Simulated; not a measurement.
A run. Input:

Input:
```yaml
crystal:
  lattice:
    - [8.1071467157, 0.0, 0.0]
    - [-4.0535733579, 7.020995008, 0.0]
    - [0.0, 0.0, 5.7333882283]
  atoms:
    - { symbol: Zr, position: [0.3333333333, 0.6666666667, 0.5] }
    - { symbol: Zr, position: [0.6666666667, 0.3333333333, 0.5] }
    - { symbol: Zr, position: [0.6666666667, 0.3333333333, 0.0] }
    - { symbol: Zr, position: [0.3333333333, 0.6666666667, 0.0] }
    - { symbol: Zr, position: [0.7571328649, 0.0, 0.25] }
    - { symbol: Zr, position: [0.2428671351, 0.0, 0.75] }
    - { symbol: Zr, position: [0.7571328649, 0.7571328649, 0.75] }
    - { symbol: Zr, position: [0.2428671351, 0.2428671351, 0.25] }
    - { symbol: Zr, position: [0.0, 0.7571328649, 0.25] }
    - { symbol: Zr, position: [0.0, 0.2428671351, 0.75] }
    - { symbol: Ga, position: [0.3915772048, 0.0, 0.25] }
    - { symbol: Ga, position: [0.6084227952, 0.0, 0.75] }
    - { symbol: Ga, position: [0.3915772048, 0.3915772048, 0.75] }
    - { symbol: Ga, position: [0.6084227952, 0.6084227952, 0.25] }
    - { symbol: Ga, position: [0.0, 0.3915772048, 0.25] }
    - { symbol: Ga, position: [0.0, 0.6084227952, 0.75] }
kpoints:
  mp_grid: { grid: [6, 6, 7] }
  band_path:
    path:
      - [[0.0, 0.0, 0.0], [0.5, 0.0, 0.0], [0.3333333333, 0.3333333333, 0.0], [0.0, 0.0, 0.0], [0.0, 0.0, 0.5], [0.5, 0.0, 0.5], [0.3333333333, 0.3333333333, 0.5], [0.0, 0.0, 0.5]]  # Γ-M-K-Γ-A-L-H-A
      - [[0.5, 0.0, 0.5], [0.5, 0.0, 0.0]]  # L-M
      - [[0.3333333333, 0.3333333333, 0.5], [0.3333333333, 0.3333333333, 0.0]]  # H-K
    npoints: 7
hamiltonian:
  xc: r2scan
  pseudopotentials: { paw: { folder: ./paw }, kind: paw }
scf:
  n_extra_bands: 32
  convergence: { dr2_threshold: 0.0000000001 }
  occupations: { method: gaussian, width: 0.1 }
checkpoint: { write: metal.run }
output:
  forces: true
  stress: true
  eigenvalues: true
  cutoff_correction: 700 eV
  dos:
    e_range: [-15.0, 12.0]
    de: 0.05
    nscf_kmesh: { grid: [9, 9, 11] }
    projected: { site_lists: { cell: [Ga, Zr] } }
```

Output (shortened):

```
Pseudopotential: Zr, paw, valence charge 12
Pseudopotential: Ga, paw, valence charge 13
Functional definition: r2SCAN
Crystal: 16 atoms, lattice volume = 326.346 Å³
Basis set: ecut = 500 eV, 8283 PW (Γ), exchange–correlation on 240×240×180 points (64 copies of the dense FFT grid, shifted against one another)
Bands: 131, of which v1, the nominal top of the filled ones, is band 99 counted from 1 (98 counted from 0)
Symmetry: 24 space group operations
Space group: P63/mcm (ITA 193), of the structure as read, at distance tolerance 6.9e-5 Å
k-points: 28 of 252
SCF iter   1: F=—  HF=-64702.212871 eV  |F-HF|=—  |Δ(HF+E_count)|=         —  Δρ=4.27e-2  dr2=8.53e0  dr2_τ=1.54e-1  ethr=3.10e-3  ⟨swp⟩=5.0  Hψ=11665  notcnv=0  defer=190
preconditioner: auto → Kerker (q_TF=auto, 2.510 Å⁻¹)
SCF iter   2: F=—  HF=-64701.363818 eV  |F-HF|=—  |Δ(HF+E_count)|=   8.49e-1  Δρ=2.36e-2  dr2=1.71e0  dr2_τ=7.66e-2  ethr=3.10e-3  ⟨swp⟩=2.0  Hψ=6139  notcnv=0  defer=637
SCF iter   3: F=—  HF=-64701.517398 eV  |F-HF|=—  |Δ(HF+E_count)|=   1.54e-1  Δρ=1.22e-2  dr2=5.49e-1  dr2_τ=1.42e-2  ethr=8.65e-4  ⟨swp⟩=2.0  Hψ=4942  notcnv=0  defer=637
SCF iter   4: F=—  HF=-64701.562498 eV  |F-HF|=—  |Δ(HF+E_count)|=   4.51e-2  Δρ=4.85e-3  dr2=4.07e-2  dr2_τ=3.55e-3  ethr=2.77e-4  ⟨swp⟩=2.0  Hψ=4942  notcnv=0  defer=637
SCF iter   5: F=—  HF=-64701.569972 eV  |F-HF|=—  |Δ(HF+E_count)|=   7.47e-3  Δρ=1.27e-3  dr2=8.09e-3  dr2_τ=7.96e-4  ethr=2.06e-5  ⟨swp⟩=2.0  Hψ=4877  notcnv=0  defer=637
SCF iter   6: F=—  HF=-64701.569746 eV  |F-HF|=—  |Δ(HF+E_count)|=   2.27e-4  Δρ=3.05e-4  dr2=3.43e-4  dr2_τ=9.11e-6  ethr=4.08e-6  ⟨swp⟩=2.0  Hψ=4713  notcnv=0  defer=637
SCF iter   7: F=—  HF=-64701.569896 eV  |F-HF|=—  |Δ(HF+E_count)|=   1.50e-4  Δρ=1.43e-4  dr2=1.41e-4  dr2_τ=5.16e-6  ethr=1.73e-7  ⟨swp⟩=2.0  Hψ=5377  notcnv=0  defer=637
SCF iter   8: F=—  HF=-64701.569892 eV  |F-HF|=—  |Δ(HF+E_count)|=   4.21e-6  Δρ=2.93e-5  dr2=8.78e-6  dr2_τ=1.44e-7  ethr=7.11e-8  ⟨swp⟩=2.0  Hψ=3853  notcnv=0  defer=637
SCF iter  12: F=-64701.570073 eV  HF=-64701.570073 eV  |F-HF|=2.18e-11  |Δ(HF+E_count)|=  1.16e-10  Δρ=1.24e-7  dr2=8.18e-11  dr2_τ=1.10e-11  ethr=1.00e-12  ⟨swp⟩=10.4  Hψ=17698  notcnv=0
SCF 1 converged in 12 iterations: F = -64701.570073 eV  dr2 = 8.18e-11
NSCF: frozen V_eff on 66 k-points
NSCF: frozen V_eff on 72 k-points
SCF converged after 12 iterations
Free energy (F): -64701.570073 eV
Harris-Foulkes:  -64701.570073 eV  (|F-HF|=2.18e-11)
Internal energy: -64701.485381 eV  (E = F + TS)
E sigma→0 (E₀):  -64701.527727 eV
Entropy (-TS):   -0.084692 eV (-5.293 meV/atom)
Estimated correction to a cutoff of 700 eV: -0.036324 eV
Fermi energy:    12.862684 eV
--- Per-component energies (eV) ---
  E_band       = -1104.825001
  E_kinetic    = 3822.336008
  E_local      = -13920.537833  (includes V_loc(G=0)·N_el)
  E_nonlocal   = 184.349599
  E_hartree    = 7249.438509
  E_xc         = -1835.221368
  E_vxc        = -2370.509277  (∫ρ·V_xc dr)
  E_paw        = -41832.062535  (= ΣΔE_a)
  E_vpaw       = -3457.806061  (= ΣTr[D̂ρ^β])
  E_aug_tail   = 0.000104  (compensation charges beyond the density's cutoff)
  E_vtau       = 138.465349  (kinetic-family band-sum trace: ∫τ·v_τ [+ j·A + Jᵃ·Aᵃ] dr)
  E_ewald      = -18364.222056
  E_core_change = -5.565810  (= ΣΔE_core)
  E_smearing   = -0.084692  (= −TS)
  E_closure    =  0.000000  (closes the sum)
  Σ components = -64701.570073   (vs F -64701.570073, Δ=0.00e0)
  [band-id]    e_kinetic+e_local+e_nonlocal+2·e_hartree+e_vxc+e_vpaw+e_augmentation_tail+e_vtau = -1104.825091   (vs E_band -1104.825001, Δ=-8.99e-5)
--- Forces (eV/Å), atoms counted from 1 ---
  atom   1  Zr     0.00000000     0.00000000     0.00000000
  atom   2  Zr     0.00000000     0.00000000     0.00000000
  atom   3  Zr     0.00000000     0.00000000     0.00000000
  atom   4  Zr     0.00000000     0.00000000     0.00000000
  atom   5  Zr     0.00016034     0.00000000     0.00000000
  atom   6  Zr    -0.00016034     0.00000000     0.00000000
  atom   7  Zr     0.00008017     0.00013886     0.00000000
  atom   8  Zr    -0.00008017    -0.00013886     0.00000000
  atom   9  Zr    -0.00008017     0.00013886     0.00000000
  atom  10  Zr     0.00008017    -0.00013886     0.00000000
  atom  11  Ga    -0.00031049     0.00000000     0.00000000
  atom  12  Ga     0.00031049     0.00000000     0.00000000
  atom  13  Ga    -0.00015525    -0.00026889     0.00000000
  atom  14  Ga     0.00015525     0.00026889     0.00000000
  atom  15  Ga     0.00015525    -0.00026889     0.00000000
  atom  16  Ga    -0.00015525     0.00026889     0.00000000
  max |Σ_I F_I| component: 2.28e-18 eV/Å
--- Stress (GPa, compression-positive) ---
       -0.000870       0.000000       0.000000
        0.000000      -0.000870       0.000000
        0.000000       0.000000      -0.001753
  P = ⅓ Tr σ = -0.0012 GPa (-0.012 kbar)
--- Band table (eV; the first three rows and the last of 28) ---
  k-point 0: bands = ["-37.5603", "-37.5315", "-37.5315", "-37.5220", "-37.5137", "-37.5137", "-37.2450", "-37.2435", "-37.0705", "-37.0702", "-15.2685", "-15.2583", "-15.0104", "-14.9869", "-14.9452", "-14.9452", "-14.9159", "-14.9159", "-14.8893", …
  k-point 1: bands = ["-37.5584", "-37.5306", "-37.5306", "-37.5239", "-37.5145", "-37.5145", "-37.2365", "-37.2351", "-37.0793", "-37.0790", "-15.2104", "-15.1973", "-14.9995", "-14.9864", "-14.9741", "-14.9741", "-14.8906", "-14.8906", "-14.8837", …
  k-point 2: bands = ["-37.5530", "-37.5291", "-37.5282", "-37.5282", "-37.5170", "-37.5170", "-37.2127", "-37.2116", "-37.1038", "-37.1037", "-15.0694", "-15.0275", "-14.9955", "-14.9955", "-14.9858", "-14.9547", "-14.9346", "-14.9346", "-14.8577", …
  k-point 27: bands = ["-37.5441", "-37.5360", "-37.5252", "-37.5252", "-37.5210", "-37.5210", "-37.1776", "-37.1776", "-37.1389", "-37.1389", "-15.0007", "-14.9878", "-14.9662", "-14.9662", "-14.9523", "-14.9523", "-14.8769", "-14.8208", "-14.8179", …
```

Cost: very roughly 14 core-minutes on shared cores.

Space group P6_3/mcm. The first step of the workflow began from a Materials Project structure, measured or hypothetical; the Crystallography Open Database copy checked does not list it. Its standing as an ambient phase is unchecked. Symmetry was held in the r²SCAN relaxation; its stability against distortions is not shown here. The run is not spin-polarised. Scalar-relativistic: spin–orbit coupling is off unless named, which matters more the heavier the elements.

Potentials: the earlier of the program's two PAW sets. The files were generated under PBE; for other functionals the program regenerates the frozen cores, and for LDA and PBEsol the local potential too.

The program is a plane-wave DFT code.
